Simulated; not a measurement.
GeS:
```
CELL_PARAMETERS angstrom
     10.83533     0.00000     0.00000
      0.00000     3.59017     0.00000
      0.00000     0.00000     4.54790
ATOMIC_POSITIONS crystal
  Ge 0.87167 0.25000 0.36440
  Ge 0.12833 0.75000 0.63560
  Ge 0.62833 0.75000 0.86440
  Ge 0.37167 0.25000 0.13560
  S  0.65537 0.25000 0.51325
  S  0.34463 0.75000 0.48675
  S  0.84463 0.75000 0.01325
  S  0.15537 0.25000 0.98675
```

This is the r²SCAN-relaxed structure.

Q: All from r²SCAN in a plane-wave PAW code, unless another level is named. Estimate the band gap.

A: 1.36 eV (direct).

Q: Predict the formation energy from the elements (no fitted shifts).

A: -0.26 eV/atom.

Q: Predict the valence-band maximum.

A: at Γ.

Space group Pnma. The cell was relaxed with r²SCAN under the symmetry of its start. A crystal of weakly bound layers computed without a dispersion correction: the cell and the soft elastic constants depend strongly on that. The references are the lowest solids computed at this level, not always the standard phases. Scalar-relativistic: spin–orbit coupling is off unless named, which matters more the heavier the elements.

Potentials: the later of the program's two PAW sets.
